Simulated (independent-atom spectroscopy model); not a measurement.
**X-ray reflectivity of ZrN / BaTiO₃ / MoS₂ / InP**

Calculated: specular X-ray reflectivity by Parratt recursion with Névot-Croce roughness and Henke factors; no beam divergence or background; θ is the grazing angle of incidence, not 2θ. Photon energy 10000 eV; layers from the top.

```csv
layer,density (g/cm³),thickness (nm),roughness of its top (nm)
ZrN,6.08,16.7,0.29
BaTiO₃,5.54,3,0.75
MoS₂,4.56,18.6,0.48
InP,4.81,substrate,0.43
```

```tsv
θ (°)	log₁₀ R
0.07	-0.01
0.09	-0.01
0.11	-0.01
0.13	-0.02
0.15	-0.02
0.17	-0.02
0.19	-0.03
0.21	-0.04
0.23	-0.05
0.25	-0.10
0.27	-0.22
0.29	-0.48
0.31	-0.95
0.33	-1.37
0.35	-1.43
0.37	-1.38
0.39	-1.42
0.41	-1.57
0.43	-1.80
0.45	-2.02
0.47	-2.16
0.49	-2.21
0.51	-2.20
0.53	-2.19
0.55	-2.24
0.57	-2.35
0.59	-2.50
0.61	-2.61
0.63	-2.68
0.65	-2.73
0.67	-2.76
0.69	-2.78
0.71	-2.81
0.73	-2.89
0.75	-3.00
0.77	-3.07
0.79	-3.10
0.81	-3.12
0.83	-3.15
0.85	-3.19
```

The reflectivity stays below one half from 0.29° on. Away from its ends the grid shows 2 minima deeper than 0.02 in log₁₀ R, and log₁₀ R is -3.2 at 0.85°.
